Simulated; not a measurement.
ZrGeS:
Space group P4/nmm, origin choice 1 (No. 129); a = 3.602 Å, b = 3.602 Å, c = 7.983 Å, α = 90.00°, β = 90.00°, γ = 90.00°

| atom | site | symmetry | x | y | z |
|---|---|---|---|---|---|
| Zr | 2c | 4mm | 0.5000 | 0.0000 | 0.2764 |
| Ge | 2a | -4m2 | 0.0000 | 0.0000 | 0.0000 |
| S | 2c | 4mm | 0.0000 | 0.5000 | 0.3797 |

Relaxed with the unnamed program at the PBEsol level (PAW). Indices refer to the conventional cell of P4/nmm, a = b = 3.6023 Å, c = 7.9835 Å, α = β = γ = 90.00°.

Task: Simulate the powder diffraction pattern (Cu Kα, λ = 1.54184 Å; lines above 1 %) up to 2θ = 90°.

Result: Simulated powder pattern, Cu Kα, λ = 1.54184 Å (kinematic, ideal powder, no thermal factors, no anomalous dispersion; the 30 strongest lines at most, above 1 %, up to 2θ = 90°):

```tsv
2θ (°)	d (Å)	I/Imax (%)	hkl
11.08	7.983	28	(001)
27.16	3.284	58	(101)
33.68	2.661	36	(003)
35.23	2.547	7.9	(110)
37.05	2.427	72	(111)
42.08	2.147	100	(112)
42.22	2.140	43	(103)
45.44	1.996	11	(004)
50.68	1.801	44	(200)
52.05	1.757	2.9	(201)
52.41	1.746	7.4	(104)
58.44	1.579	14	(211)
58.77	1.571	1.6	(114)
62.24	1.492	23	(203)
63.76	1.460	7.2	(105)
68.03	1.378	20	(213)
69.48	1.353	12	(115)
70.41	1.337	11	(204)
74.50	1.274	14	(220)
75.90	1.254	4.9	(214)
76.29	1.248	7.6	(106)
80.97	1.187	2.8	(301)
81.64	1.179	9.3	(116)
84.30	1.149	9.8	(223)
85.06	1.140	2.5	(007)
85.18	1.139	1.2	(310)
85.65	1.134	6.5	(215)
86.25	1.128	12	(311)
89.46	1.095	23	(312)
89.55	1.095	5.1	(303)
```

The first step of the workflow began from a Materials Project structure, measured or hypothetical; the Crystallography Open Database files this formula in space group No. 129, but the cells were not matched. Its standing as an ambient phase is unchecked. Symmetry was held in the PBEsol relaxation; its stability against distortions is not shown here. No spin polarisation was allowed.

Potentials: the later of the program's two PAW sets.
